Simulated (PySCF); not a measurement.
# Data sheet of CH6N+ (SMILES C[NH3+])

**Molecular properties.** Highest occupied level: -18.87 eV (CAM-B3LYP/def2-TZVPD, PySCF) [1]. Highest occupied level: -18.83 eV (M06-2X/def2-TZVPD, PySCF) [2]. Highest occupied level: -15.80 eV (PBE/def2-TZVPD, PySCF) [2]. Highest occupied level: -17.36 eV (PBE0/def2-TZVPD, PySCF) [1]. Mean static polarisability: 20.1 bohr³ (CAM-B3LYP/def2-TZVPD, PySCF) [1]. Mean static polarisability: 20.1 bohr³ (M06-2X/def2-TZVPD, PySCF) [2]. Mean static polarisability: 20.5 bohr³ (PBE/def2-TZVPD, PySCF) [2]. Mean static polarisability: 20.0 bohr³ (PBE0/def2-TZVPD, PySCF) [1]. Orbital gap: 14.06 eV (CAM-B3LYP/def2-TZVPD, PySCF) [1]. Orbital gap: 13.74 eV (M06-2X/def2-TZVPD, PySCF) [2]. Orbital gap: 9.46 eV (PBE/def2-TZVPD, PySCF) [2]. Orbital gap: 11.87 eV (PBE0/def2-TZVPD, PySCF) [1].

[1] gas phase, geometry PBE0-D3(BJ)/def2-TZVP. [2] gas phase, geometry ωB97X-D3(BJ)/def2-TZVP.

Each value carries the errors of the level beside it; levels differ from row to row.
